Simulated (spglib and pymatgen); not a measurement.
```cif
data_Ga2P2
_chemical_formula_sum 'Ga2 P2'
_space_group_name_H-M_alt 'P63mc'
_space_group_IT_number 186
_space_group_name_Hall 'P 6c -2c'
_cell_length_a 3.84172
_cell_length_b 3.84172
_cell_length_c 6.33293
_cell_angle_alpha 90.000
_cell_angle_beta 90.000
_cell_angle_gamma 120.000
loop_
_atom_site_label
_atom_site_type_symbol
_atom_site_symmetry_multiplicity
_atom_site_Wyckoff_symbol
_atom_site_fract_x
_atom_site_fract_y
_atom_site_fract_z
_atom_site_occupancy
Ga1 Ga 2 b 0.33333 0.66667 0.00005 1
P1 P 2 b 0.33333 0.66667 0.37395 1
```

Do the factor-group analysis of the Γ-point phonons.

Point group 6mm, 4 atoms in the primitive cell, 12 modes. Γ = 2A1 + 2B1 + 2E1 + 2E2. Acoustic: A1 + E1. IR active: A1 + E1. Raman active: A1 + E1 + 2E2. Silent: 2B1. (Labels as in phonopy's character tables, standard setting.)

Structure: Materials Project mp-8882, relaxed with DFT. (spglib and pymatgen; tolerance 0.01 Å.)
